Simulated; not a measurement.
**Bi2Te3-type Cm2Te3**

Method: PBE, scalar-relativistic; collinear spin; PAW, 420 eV, 8×8×8 k-mesh, Gaussian smearing of 0.05 eV. The datasets are the program's generated set soft_2.

```cif
data_structure
_symmetry_space_group_name_H-M 'P 1'
_symmetry_Int_Tables_number 1
_cell_length_a 11.3727
_cell_length_b 11.3727
_cell_length_c 11.3727
_cell_angle_alpha 22.730
_cell_angle_beta 22.730
_cell_angle_gamma 22.730
_cell_volume 192.67
loop_
_atom_site_label
_atom_site_type_symbol
_atom_site_fract_x
_atom_site_fract_y
_atom_site_fract_z
_atom_site_occupancy
Cm1 Cm 0.39437 0.39437 0.39437 1
Cm2 Cm 0.60563 0.60563 0.60563 1
Te1 Te 0.00000 0.00000 0.00000 1
Te2 Te 0.22430 0.22430 0.22430 1
Te3 Te 0.77570 0.77570 0.77570 1
```

The cell came from substitution into a structure type; no database entry of this phase was matched, which doesn't show that none exists.

The geometry is fixed. Moments are started on Cm in several ways. Signs follow the order of those atoms. q is the propagation vector of an order in a doubled cell, in units of this cell's reciprocal vectors; doubled cells take an equivalent mesh or are counted from a ferromagnetic run in the same cell, unless said otherwise. Energies count from the first row, the state in which the cell was relaxed.

The starts:
- ferromagnetic
- no spin polarisation
- antiferromagnetic in the cell, signs +-
- antiparallel, q = (0, 0, 1/2), signs ++--
- antiparallel, q = (0, 1/2, 1/2), signs ++--
- antiparallel, q = (1/2, 1/2, 1/2), signs ++--

(1) Which start ends lowest?

Answer:

(1) Lowest, alike within 0.5 meV/atom: antiferromagnetic in the cell, signs +-; antiparallel, q = (0, 0, 1/2), signs ++--; antiparallel, q = (1/2, 1/2, 1/2), signs ++--, though «antiparallel, q = (0, 1/2, 1/2), signs ++--» lies within 1.3 meV/atom, too near to part.

```
                                        start  largest typed moment (μB)  ΔE (meV/atom)  gap on the mesh (eV)  P (GPa)  final spin moments (μB)
                                ferromagnetic                      7.41*            0.0                  0.57      0.0                  Cm 6.74
                         no spin polarisation                       0.00         2152.7                 metal     -3.4                     none
      antiferromagnetic in the cell, signs +-                       7.00           -7.5                  1.18     -0.1           Cm 6.72, -6.72
    antiparallel, q = (0, 0, 1/2), signs ++--                       7.00           -7.0                  1.09     -0.1           Cm 6.71, -6.71
  antiparallel, q = (0, 1/2, 1/2), signs ++--                       7.00           -6.2                  1.02     -0.1           Cm 6.71, -6.71
antiparallel, q = (1/2, 1/2, 1/2), signs ++--                       7.00           -7.5                  1.15     -0.1           Cm 6.72, -6.72
```

A star marks runs that didn't start from the typed moments alone: they went on from the state of an earlier run.

The program noted a lower state or an instability beside: ferromagnetic. The lower rows of the table may be what it saw.

The doubled cells keep the moments of one cell parallel, so none builds on the lowest order.

The atoms aren't at rest in: no spin polarisation (forces up to 0.38 eV/Å), so relaxing would lower that row.

The row without spin polarisation prices the pairing of the open shell's electrons, not a magnetic ordering energy.

Only orders that fit these small cells were tried, so the real crystal's order may be another.

Hund's first rule gives Cm³⁺ with 7 f electrons 7 unpaired spins, a spin moment of 7 μB; the run has 6.72 μB on Cm (atomic spheres) and 7.21 f electrons on orthogonalised orbitals. The moment is close to the ion's, so in this run the shell is localised and nearly fully polarised.

Semilocal functionals without a U place occupied f levels too high and empty ones too low, so gaps that touch them come out too small. Spin–orbit coupling, which matters for such heavy elements, is left out. The program found that the saved state from which it went on wasn't the lowest. Site moments are of spin, integrated over atomic spheres. The structure is built of weakly bound layers, and this functional has no dispersion term, so their spacing and all that hangs on it (volume, the soft elastic constants, low modes, dielectric constants) are poorly given.

The state of the open shells isn't shown to be the lowest.

Timing: 8 of the runs behind this (inputs of 5 to 10 atoms) needed 19 s to 3.2 min of wall time each (median 76 s), on 4 threads (processor not recorded). Among them: PBE single point (6 runs, 5 to 10 atoms), 19 s to 2.2 min each; PBE fixed-volume relaxation (5 atoms), 86 s. This isn't a like-for-like benchmark. The program was a development build.
